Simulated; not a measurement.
Relaxed candidate structures of BN:

A. P4₂/mnm (No. 136), tP8, AFLOW prototype AB_tP8_136_g_f (as in BeO); a = 4.403 Å, b = 4.403 Å, c = 2.539 Å, α = 90.00°, β = 90.00°, γ = 90.00°; B 4g (0.174, 0.174, 0.500); N 4f (0.312, 0.312, 0.000); non-magnetic

B. F-43m (No. 216), cF8, zinc blende type; a = b = c = 3.6097 Å, α = β = γ = 90.00°; N 4d (0.750, 0.750, 0.750); B 4a (0.000, 0.000, 0.000); non-magnetic

C. P6₃/mmc (No. 194), hP4; a = b = 2.5003 Å, c = 6.9558 Å, α = β = 90.00°, γ = 120.00°; B 2b (0.000, 0.000, 0.250); N 2c (0.333, 0.667, 0.250); non-magnetic

Question: Order them by energy per atom (lowest first) at the level r2SCAN (plane waves to 500 eV, PAW, scalar-relativistic).

Answer: C (reference), B (+58 meV/atom), A (+167 meV/atom)

Question: Give each candidate's band gap.

Answer: No candidate is metallic. A: 5.32 eV (no spin-orbit coupling); B: 5.00 eV (no spin-orbit coupling); C: 4.42 eV (no spin-orbit coupling).

The lowest structure calculated, R3m, hR2, non-magnetic, is not among these; it lies under 0.01 eV/atom below the lowest of them. 1 run with a doubtful electronic state, a coarser numerical grid, an end not at rest or a source that can't be used is left out. 5 generated cells of layers, chains or molecules, poorly bound without dispersion, are left out. Each run could gain symmetry but not lose that of its start, so entries can be saddle points. From databases, or of a type measured for this composition: F-43m, cF8, zinc blende type, non-magnetic; C is a hypothetical stacking of BN layers with boron above boron, not that of known h-BN, where boron lies above nitrogen; the others are generated cells (placed on structure types, drawn at random, substituted or restacked) that were not matched to a known phase here. Each structure is listed in the lowest spin state found for it. Energies are at zero temperature and pressure, without zero-point motion. Each cell has its own k-point mesh; energy differences are given only to the digits this allows. No spin polarisation in the result. No dispersion correction is included, so spacings between layers, chains or molecules are soft and tend to come out too large.
